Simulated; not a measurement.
CaF2 (fluorite), conventional cell a = 5.4205 Å, b = 5.4205 Å, c = 5.4205 Å, α = 90.00°, β = 90.00°, γ = 90.00°. The calculation uses the primitive cell of 3 atoms, to which meshes and values per cell refer.

E(V) scan at fixed shape, V₀ the volume above. Symmetry pins the atoms to their sites.

All values below come from PBEsol (plane waves to 420 eV, PAW, scalar-relativistic). k mesh 9×9×9 (Γ-centred), Fermi-Dirac smearing 0.05 eV. E stands for the smeared free energy. Compression counts positive. CaF2 was relaxed with its symmetry unable to fall. The relaxation of CaF2 began in Pca2_1 and ended in this group. ΔE is measured from the relaxed starting cell.

```json
[
 {"V/V₀": "0.900", "P (GPa)": "11.6", "ΔE (eV/atom)": "___"},
 {"V/V₀": "0.920", "P (GPa)": "8.7", "ΔE (eV/atom)": "0.0268"},
 {"V/V₀": "0.940", "P (GPa)": "6.2", "ΔE (eV/atom)": "0.0145"},
 {"V/V₀": "0.960", "P (GPa)": "3.9", "ΔE (eV/atom)": "0.0062"},
 {"V/V₀": "0.980", "P (GPa)": "1.8", "ΔE (eV/atom)": "0.0015"},
 {"V/V₀": "1.000", "P (GPa)": "0.0", "ΔE (eV/atom)": "0.0000"},
 {"V/V₀": "1.020", "P (GPa)": "-1.6", "ΔE (eV/atom)": "0.0014"},
 {"V/V₀": "1.040", "P (GPa)": "-3.1", "ΔE (eV/atom)": "0.0053"},
 {"V/V₀": "1.060", "P (GPa)": "-4.4", "ΔE (eV/atom)": "0.0116"},
 {"V/V₀": "1.080", "P (GPa)": "-5.6", "ΔE (eV/atom)": "0.0198"},
 {"V/V₀": "1.100", "P (GPa)": "-6.6", "ΔE (eV/atom)": "___"}
]
```

### Question
Some entries are withheld; supply them.

### Answer

- 0.900, ΔE (eV/atom): 0.0436
- 1.100, ΔE (eV/atom): 0.0300

(Under strain, the slope of the energy per volume gives the stress and its curvature an elastic modulus.)
